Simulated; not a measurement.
The relaxed structure here is a generated cell of LiTaO3: the first start was made by a random draw of sites in a space group, and the end was not matched to a known phase here, so treat it as hypothetical. One of its two Ta atoms (Ta2) sits in a void with no oxygen bonded to it, so the metallic, magnetic state below says nothing about real LiTaO3, a non-magnetic insulator. Known forms of LiTaO3 include space group No. 161.

The end point of a relaxation of LiTaO3. Space group I4/mmm (No. 139). Calculation: PBEsol (plane waves to 420 eV, PAW, scalar-relativistic).

```cif
data_Li2O6Ta2
_chemical_formula_sum 'Li2 O6 Ta2'
_space_group_name_H-M_alt 'P 1'
_space_group_IT_number 1
_cell_length_a 6.29407
_cell_length_b 6.29407
_cell_length_c 6.29407
_cell_angle_alpha 107.412
_cell_angle_beta 107.412
_cell_angle_gamma 113.674
loop_
_space_group_symop_operation_xyz
  'x, y, z'
loop_
_atom_site_label
_atom_site_type_symbol
_atom_site_fract_x
_atom_site_fract_y
_atom_site_fract_z
_atom_site_occupancy
Li1 Li 0.50000 0.00000 0.50000 1
Li2 Li 0.00000 0.50000 0.50000 1
O1 O 0.00000 0.74558 0.74558 1
O2 O 0.00000 0.25442 0.25442 1
O3 O 0.74558 0.00000 0.74558 1
O4 O 0.25442 0.00000 0.25442 1
O5 O 0.75000 0.25000 0.50000 1
O6 O 0.25000 0.75000 0.50000 1
Ta1 Ta 0.00000 0.00000 0.00000 1
Ta2 Ta 0.50000 0.50000 0.00000 1
```

- Volume per atom = 19.12 Å³
- Band gap = zero (metallic)
- Density of states at the Fermi level = about 1.1 states/eV/atom (0.05 eV Fermi–Dirac broadening, 9×9×9 k-mesh)
- Magnetic moment = net 0.19 μB/atom, ferrimagnetic (per cell, net 1.9 μB but absolute 8.0 μB, so large moments oppose each other)
- Shortest distances = Li–O 1.72 Å; O–Ta 1.90 Å; O–O 2.51 Å; Li–Li 3.44 Å
- k-mesh = 9×9×9

Spin state reached: ferrimagnetic (net 0.19 μB/atom); other spin orders were not run from this start. No Hubbard U is applied. The program's look for a lower electronic state was skipped, cut short or left open in this run.

The run could not lose the symmetry of its start: the end is stationary, and may be a saddle point rather than a minimum.
